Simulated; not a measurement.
An input:

Input:
```yaml
crystal:
  lattice:
    - [4.8274535872, 0.0, 0.0]
    - [0.0, 4.8274535872, 0.0]
    - [0.0, 0.0, 3.2378596583]
  atoms:
    - { symbol: Sn, position: [0.5, 0.5, 0.5] }
    - { symbol: Sn, position: [0.0, 0.0, 0.0] }
    - { symbol: O, position: [0.1934022584, 0.8065977416, 0.5] }
    - { symbol: O, position: [0.8065977416, 0.1934022584, 0.5] }
    - { symbol: O, position: [0.6934022584, 0.6934022584, 0.0] }
    - { symbol: O, position: [0.3065977416, 0.3065977416, 0.0] }
kpoints:
  mp_grid: { grid: [6, 6, 9] }
basis: { xc_grid: 2 }
hamiltonian:
  xc: pbe
  pseudopotentials: { paw: { folder: ./paw }, kind: paw }
scf:
  occupations: { method: gaussian, width: 0.01 }
relax:
  f_tol: 0.01
  max_steps: 60
  cell: { stress_tol: 0.015 }
output: { eigenvalues: true }
```

How many symmetry operations and irreducible k-points will the run report?

16 operations, 50 of 324 k-points.

With a cutoff of 420 eV, how many plane waves at Γ?

1495.

It took very roughly 17 core-seconds on shared server cores.

Space group P4_2/mnm (rutile). The cell was relaxed with PBE under the symmetry of its start. Spin–orbit coupling is left out wherever it is not named.

Potentials: the earlier of the program's two PAW sets.

The program is a plane-wave DFT code.
